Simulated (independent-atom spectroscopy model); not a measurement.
Electron backscattering and penetration of K₂Nb₃Cl₉

Material: K₂Nb₃Cl₉, density 3.043 g/cm³ (from a DFT-relaxed cell). Monte Carlo simulation with 6000 electron tracks, free-atom Dirac elastic cross sections and the Joy-Luo stopping power; no straggling, secondaries or channelling.

Beam tilt 45° from the normal.

| beam (keV) | backscatter coefficient | mean exit energy / beam energy | depth holding 99 % of tracks (nm) | median deposition depth (nm) | radius holding 90 % of exits (nm) |
| --- | --- | --- | --- | --- | --- |
| 3 | 0.38 | 0.71 | 130 | 36 | 78 |
| 15 | 0.40 | 0.73 | 1700 | 500 | 1100 |
| 50 | 0.38 | 0.73 | 13000 | 3800 | 8400 |

Run: 2.2 s of CPU time on 1 thread of Intel(R) Xeon(R) Processor @ 2.60GHz (shared host), peak memory 0.87 GiB.
